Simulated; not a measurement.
## FSi as a free-standing sheet: computed properties

FSi:
```
FSi
1.0
    3.96664     0.00000     0.00000
   -1.98332     3.43521     0.00000
    0.00000     0.00000    34.00000
Si F
2 2
Direct
  0.33333   0.66667   0.48970
  0.66667   0.33333   0.51030
  0.33333   0.66667   0.44181
  0.66667   0.33333   0.55819
```
Free-standing layer in the xy plane with vacuum along z and no interaction between images.

Method: PBE in a plane-wave PAW code. Lattice and atoms are relaxed at this level; other levels are named.

### Structure

```yaml
In-plane lattice: a = 3.967 Å
distance_between_the_outermost_nuclei: 3.96 Å
```

### Electronic structure

```yaml
band_gap: 0.68 eV (direct)
valence_band_maximum: at Γ
conduction_band_minimum: at Γ
Ionisation potential (Kohn–Sham): 6.44 eV
Electron affinity (Kohn–Sham): 5.76 eV
Electron effective mass, in the valley at Γ: 0.16 mₑ
Hole effective mass, in the valley at Γ: "band 1: 0.68 mₑ; band 2: 0.10 mₑ"
```

Space group P-3m1 (capped honeycomb (chair)-type). The layer was typed in or built on a layer type; whether it exists free-standing was not checked. The PBE relaxation kept the symmetry of its start; whether a distortion lowers the energy is not shown.

Potentials: the earlier of the program's two PAW sets.
